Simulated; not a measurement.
# Formation energy of MoPt2-type ThIn₂

The computed numbers are results of PBEsol, scalar-relativistic (no spin polarisation) in a plane-wave PAW code at 420 eV, Γ-centred 12×12×12 mesh, 0.05 eV Gaussian smearing; PAW files: the program's generated set soft_2.

The cell came from substitution into a structure type; no database entry of this phase was matched, which doesn't show that none exists.

It takes space group Immm (No. 71, orthorhombic). Conventional cell: a = 3.355 Å, b = 4.194 Å, c = 11.255 Å, α = 90.00°, β = 90.00°, γ = 90.00°. Around Th (site symmetry mmm) lie 2 Th at 3.35 Å and 10 In at 3.38 to 3.58 Å. In (site symmetry mm2) is surrounded by 6 In at 3.09 to 3.35 Å and 4 Th at 3.38 Å. (Neighbours are counted to 15 % beyond the shortest distance.)

The elements were computed in their standard states with the same datasets, cutoff and functional (metals past bismuth relaxed, though not below 94.5 % of their measured volumes, the rest of the way estimated from pressure and bulk modulus). Total energies depend on the potentials used, so only differences within one code and one set of settings carry meaning.

Energy of the relaxed cell (3 atoms, smearing extrapolated to zero): -24107.542 eV. Elements, in eV/atom: Th -13056.138, In -5525.408.

Problem. What is the formation energy?

Solution. [-24107.542 − (1 × -13056.138 + 2 × -5525.408)] / 3 = -0.20 eV/atom, or -19 kJ per mole of atoms.

The value is for 0 K, without zero-point energy. A negative value shows stability against the elements alone, not against other compounds or structures.

These numbers lack spin–orbit coupling.

Timing: the PBEsol single point behind this (3 atoms in its input) took 68 s (wall time) on 4 threads (processor not recorded). The program was a development build.
